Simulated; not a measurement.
A run. Input:

Input:
```yaml
crystal:
  lattice:
    - [3.8209393617, 0.0, 0.0]
    - [-1.9104696809, 3.3090305536, 0.0]
    - [0.0, 0.0, 8.6326192507]
  atoms:
    - { symbol: Al, position: [0.5, 0.0, 0.5] }
    - { symbol: Al, position: [0.0, 0.5, 0.1666666667] }
    - { symbol: Al, position: [0.5, 0.5, 0.8333333333] }
    - { symbol: P, position: [0.5, 0.0, 0.0] }
    - { symbol: P, position: [0.0, 0.5, 0.6666666667] }
    - { symbol: P, position: [0.5, 0.5, 0.3333333333] }
kpoints:
  mp_grid: { grid: [8, 8, 4] }
hamiltonian:
  xc: pbesol
  pseudopotentials: { paw: { folder: ./paw }, kind: paw }
scf:
  occupations: { method: fixed }
phonons:
  method: dfpt
  response_accuracy: low
  eigenvectors: true
  rigid_motions: translations
  dielectric: true
```

Output (shortened):

```
Pseudopotential: Al, paw, valence charge 3
Pseudopotential: P, paw, valence charge 5
Functional definition: PBEsol
Crystal: 6 atoms, lattice volume = 109.147 Å³
Basis set: ecut = 420 eV, 2129 PW (Γ), exchange–correlation on 54×54×120 points (8 copies of the dense FFT grid, shifted against one another)
Bands: 18, of which v1, the nominal top of the filled ones, is band 12 counted from 1 (11 counted from 0)
Symmetry: 12 space group operations
k-points: 132 of 256 (irreducible under 1 space group operation, time reversal used)
SCF iter   1: F=—  HF=-3796.941947 eV  |F-HF|=—  |Δ(HF+E_count)|=         —  Δρ=4.31e-2  dr2=2.43e0  ethr=3.10e-3  ⟨swp⟩=6.5  Hψ=13569  notcnv=0  defer=355
preconditioner: auto → Resta (q_TF=auto, 2.120 Å⁻¹)
SCF iter   2: F=—  HF=-3796.357737 eV  |F-HF|=—  |Δ(HF+E_count)|=   5.84e-1  Δρ=2.33e-2  dr2=5.82e-1  ethr=3.10e-3  ⟨swp⟩=3.0  Hψ=5178  notcnv=0  defer=507
SCF iter   3: F=—  HF=-3796.188160 eV  |F-HF|=—  |Δ(HF+E_count)|=   1.70e-1  Δρ=3.36e-3  dr2=1.03e-2  ethr=2.43e-3  ⟨swp⟩=2.5  Hψ=3722  notcnv=0  defer=516
SCF iter   4: F=—  HF=-3796.187164 eV  |F-HF|=—  |Δ(HF+E_count)|=   9.96e-4  Δρ=4.37e-4  dr2=1.18e-4  ethr=4.29e-5  ⟨swp⟩=3.7  Hψ=3922  notcnv=0  defer=525
SCF iter   5: F=—  HF=-3796.187238 eV  |F-HF|=—  |Δ(HF+E_count)|=   7.43e-5  Δρ=4.04e-5  dr2=1.62e-6  ethr=4.92e-7  ⟨swp⟩=2.7  Hψ=3650  notcnv=0  defer=528
SCF iter   6: F=—  HF=-3796.187237 eV  |F-HF|=—  |Δ(HF+E_count)|=   1.41e-6  Δρ=4.13e-6  dr2=2.34e-8  ethr=6.77e-9  ⟨swp⟩=2.4  Hψ=3755  notcnv=0  defer=521
SCF iter   7: F=—  HF=-3796.187237 eV  |F-HF|=—  |Δ(HF+E_count)|=   1.73e-9  Δρ=5.38e-7  dr2=2.63e-10  ethr=9.76e-11  ⟨swp⟩=2.4  Hψ=3769  notcnv=0  defer=521
SCF iter   8: F=-3796.187237 eV  HF=-3796.187237 eV  |F-HF|=1.36e-12  |Δ(HF+E_count)|=  6.78e-11  Δρ=9.14e-8  dr2=1.06e-11  ethr=1.00e-12  ⟨swp⟩=18.3  Hψ=23384  notcnv=0
SCF 1 converged in 8 iterations: F = -3796.187237 eV  dr2 = 1.06e-11
NSCF: frozen V_eff on 2 k-points
DFPT response loops at Γ: preconditioner auto → Resta (q_TF=auto, 2.120 Å⁻¹)  ε∞=8.5 (no band partly filled) …
── the response to a field inside a basis, on 14×14×6 k-points: an SCF that follows is theirs, and a resumed run solves both again ──
Crystal: 6 atoms, lattice volume = 109.147 Å³
Bands: 13, of which v1, the nominal top of the filled ones, is band 12 counted from 1 (11 counted from 0)
k-points: 168 of 1176 (irreducible under 4 space group operations, time reversal used)
SCF iter   1: F=—  HF=-3796.183247 eV  |F-HF|=—  |Δ(HF+E_count)|=         —  Δρ=4.68e-5  dr2=7.49e-7  ethr=1.00e-1
preconditioner: auto → Resta (q_TF=auto, 2.120 Å⁻¹)
SCF iter   2: F=—  HF=-3796.183248 eV  |F-HF|=—  |Δ(HF+E_count)|=   4.99e-7  Δρ=2.55e-5  dr2=2.14e-7  ethr=3.12e-9
SCF iter   3: F=-3796.183248 eV  HF=-3796.183248 eV  |F-HF|=5.72e-10  |Δ(HF+E_count)|=   2.28e-7  Δρ=1.97e-6  dr2=2.81e-9  ethr=8.93e-10
SCF 1 converged in 3 iterations: F = -3796.183248 eV  dr2 = 2.81e-9
DFPT response loops at Γ: preconditioner auto → Resta (q_TF=auto, 2.120 Å⁻¹)  ε∞=7.6 (no band partly filled) …
WARN: field response: ε∞ stands inside a basis, on 14×14×6 points …
SCF converged after 8 iterations
Free energy (F): -3796.187237 eV
Harris-Foulkes:  -3796.187237 eV  (|F-HF|=1.36e-12)
Internal energy: -3796.187237 eV  (E = F + TS)
E sigma→0 (E₀):  -3796.187237 eV
Fermi energy:    6.763961 eV
--- Per-component energies (eV) ---
  E_band       = 41.048252
  E_kinetic    = 275.715522
  E_local      = -167.440683  (includes V_loc(G=0)·N_el)
  E_nonlocal   = 127.995983
  E_hartree    = 55.381105
  E_xc         = -329.640935
  E_vxc        = -272.500248  (∫ρ·V_xc dr)
  E_paw        = -2999.963577  (= ΣΔE_a)
  E_vpaw       = -33.484515  (= ΣTr[D̂ρ^β])
  E_aug_tail   = -0.000008  (compensation charges beyond the density's cutoff)
  E_ewald      = -758.430350
  E_core_change = 0.195706  (= ΣΔE_core)
  E_smearing   =  0.000000  (= −TS)
  E_closure    = 0.000000  (closes the sum)
  Σ components = -3796.187237   (vs F -3796.187237, Δ=0.00e0)
  [band-id]    e_kinetic+e_local+e_nonlocal+2·e_hartree+e_vxc+e_vpaw+e_augmentation_tail = 41.048260   (vs E_band 41.048252, Δ=7.97e-6)
--- Band table (eV; the first three rows and the last of 132) ---
  k-point 0: bands = ["-5.8240", "-4.2395", "-4.2395", "1.8101", "1.8101", "4.4595", "5.6149", "5.6149", "6.3992", "6.3992", "6.7217", "6.7640", "8.8040", "8.8040", "8.9449", "11.1319", "11.1319", "11.2763"]
  k-point 1: bands = ["-5.7182", "-4.8988", "-3.5452", "0.6064", "3.2661", "4.5429", "5.1632", "6.0194", "6.0905", "6.3608", "6.4760", "6.6806", "8.6135", "9.1681", "9.3496", "10.6338", "10.9615", "11.7183"]
  k-point 2: bands = ["-5.4048", "-5.4048", "-3.1833", "0.0699", "4.7624", "4.7624", "4.7860", "4.7860", "6.1908", "6.3505", "6.5821", "6.5821", "8.5604", "9.5555", "9.5555", "10.4520", "11.1213", "11.2061"]
  k-point 131: bands = ["-3.8885", "-3.2270", "-3.1579", "0.1306", "0.5707", "2.3527", "2.5748", "3.5341", "4.3779", "4.7942", "4.9112", "5.3868", "8.2196", "8.7867", "8.9822", "9.6273", "10.2945", "10.9690"]
--- Phonons (Γ-DFPT): 6 representative perturbations + reference, on 132 of 256 k-points (Σ response iterations 17) ---
  ASR residual: 1.329e-4 → 0.000e0 eV/Å²; symmetrization residual: 3.401e-5 eV/Å²
  ASR residual per site (eV/Å²): 4.26e-5 3.42e-5 3.42e-5 1.33e-4 1.09e-4 1.09e-4
  Γ frequencies (cm⁻¹): 0.00 0.00 0.00 104.95 108.11 108.11 110.49 262.06 282.42 282.42 343.91 343.91 406.05 412.84 412.84 437.37 437.37 467.83
  ε∞ (high-frequency dielectric tensor):
       12.629473     0.000000     0.000000
        0.000000    12.629473     0.000000
        0.000000     0.000000    14.030828
  ε⁰ (static dielectric tensor: ions relaxed, cell fixed):
       21.754232     0.000000     0.000000
        0.000000    21.754232     0.000000
        0.000000     0.000000    18.008413
  ε⁰ − ε∞ (ionic part):
        9.124759     0.000000     0.000000
        0.000000     9.124759     0.000000
        0.000000     0.000000     3.977585
  softest optical mode at Γ: 104.95 cm⁻¹; the repairs (sum rule, projections) moved no ω² at Γ by more than (2.71 cm⁻¹)²
  Born effective charges Z* (e; rows j = field, columns β = displacement):
    site 0:
         2.26056    0.00000    0.00000
         0.00000    3.20096    0.00000
         0.00000    0.00000    2.64426
    site 1:
         2.96586    0.40720    0.00000
         0.40720    2.49566    0.00000
         0.00000    0.00000    2.64426
    site 2:
         2.96586   -0.40720    0.00000
        -0.40720    2.49566    0.00000
         0.00000    0.00000    2.64426
    site 3:
        -2.38836    0.00000    0.00000
         0.00000   -3.07316    0.00000
         0.00000    0.00000   -2.64426
    site 4:
        -2.90196   -0.29653    0.00000
        -0.29653   -2.55956    0.00000
         0.00000    0.00000   -2.64426
    site 5:
        -2.90196    0.29653    0.00000
         0.29653   -2.55956    0.00000
         0.00000    0.00000   -2.64426
  Z* charge neutrality: 3.363e-3 e pre-enforcement
  solved inside a basis spanned on kpoints, on 14×14×6 k-points, its susceptibility summed on 16×16×6: ε∞ is read to err by 5.6e-2, Z* by 1.4e-2 e (field_mesh …
  optical modes at Γ without the LO–TO term, one row a degenerate level:
      ω (cm⁻¹)  modes    IR ((D/Å)²/amu)
        104.95      1             0.0000
        108.11      2             6.3244
        110.49      1             0.0000
        262.06      1             0.0000
        282.42      2             0.0000
        343.91      2             0.0824
        406.05      1            33.5602
        412.84      2            66.8350
        437.37      2             0.0000
        467.83      1             0.0000
  optical modes at Γ + LO–TO along q̂ = [1.0000, 0.0000, 0.0000]:
      ω (cm⁻¹)  modes    IR ((D/Å)²/amu)
        104.95      1             0.0000
        108.11      1             3.1622
        110.49      1             0.0000
        123.92      1             1.7664
        262.06      1             0.0000
        282.42      2             0.0000
        343.91      1             0.0412
        343.95      1             0.0109
        406.05      1            33.5602
        412.84      1            33.4175
        437.37      2             0.0000
        467.83      1             0.0000
        472.65      1            34.8436
  optical modes at Γ + LO–TO along q̂ = [0.0000, 1.0000, 0.0000]:
      ω (cm⁻¹)  modes    IR ((D/Å)²/amu)
        104.95      1             0.0000
        108.11      1             3.1622
        110.49      1             0.0000
        123.92      1             1.7664
        262.06      1             0.0000
        282.42      2             0.0000
        343.91      1             0.0412
        343.95      1             0.0109
        406.05      1            33.5602
        412.84      1            33.4175
        437.37      2             0.0000
        467.83      1             0.0000
        472.65      1            34.8436
  optical modes at Γ + LO–TO along q̂ = [0.0000, 0.0000, 1.0000]:
      ω (cm⁻¹)  modes    IR ((D/Å)²/amu)
        104.95      1             0.0000
        108.11      2             6.3244
        110.49      1             0.0000
        262.06      1             0.0000
        282.42      2             0.0000
        343.91      2             0.0824
        412.84      2            66.8350
        437.37      2             0.0000
        460.01      1            33.5602
        467.83      1             0.0000
```

Cost: around 8 core-minutes (rough) on shared cores.

Space group P6_222. The start of the workflow was typed in or built on a structure type; neither database checked (COD, Materials Project) lists it. It is not the phase usual at ambient conditions (space group No. 216). Symmetry was held in the PBEsol relaxation; of distortions, only those at the zone centre were tested.

Potentials: the earlier of the program's two PAW sets. The files were generated under PBE; for other functionals the program regenerates the frozen cores, and for LDA and PBEsol the local potential too.

The program is a plane-wave DFT code.
